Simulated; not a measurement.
Starting cell, NbN (rock salt):

```xyz
2
Lattice="0.0000 2.1900 2.1900 2.1900 0.0000 2.1900 2.1900 2.1900 0.0000" Properties=species:S:1:pos:R:3 pbc="T T T"
N      0.0000     0.0000     0.0000
Nb     2.1900     2.1900     2.1900
```

In this cell atom 2 (Nb, nearest neighbour N at 2.190 Å; its periodic images, 3.1 Å or more away, move with it) is moved by s along Cartesian [111], unit vector (0.577, 0.577, 0.577); all other atoms and the cell stay fixed.

These are PBEsol (plane waves to 420 eV, PAW, scalar-relativistic) values and carry that method's errors. k mesh 15×15×15 (Γ-centred), Fermi-Dirac smearing 0.05 eV. Energies are smeared free energies. With partly filled bands, energies and forces of such displacements shift with the k mesh and the smearing. NbN is run without spin polarisation. NbN was relaxed with its symmetry unable to fall. The PAW data are the program's earlier set. This is a high-temperature form of NbN. The zero of ΔE is the undisplaced structure. The last digit holds for this mesh only.

| s (Å) | ΔE (meV/cell) |
|---|---|
| -0.440 | 857.5 |
| -0.352 | 550.6 |
| -0.264 | withheld |
| -0.176 | 126.7 |
| -0.088 | 29.5 |
| 0.000 | 0.0 |
| 0.088 | 29.5 |
| 0.176 | 126.7 |
| 0.264 | withheld |
| 0.352 | 550.6 |
| 0.440 | 857.5 |

### Question
Fit an even polynomial form (powers 2, 4, 6) to the given rows and predict ΔE at s = -0.264.

### Answer
Least squares on the 9 given rows: ΔE = (3862)·s² + (7845)·s⁴ + (-25380)·s⁶, in meV/cell with s in Å; root-mean-square residual 0.43 meV/cell. At -0.264 the fit gives 298.7 meV/cell; the calculation gives 304.4 meV/cell, so the interpolation is off by -5.7 (-1.9 %). The quadratic term alone would give 269.2 meV/cell.

(For displaced atoms, the force is minus the slope of the energy, and its curvature is a force constant, which sets phonon frequencies.)
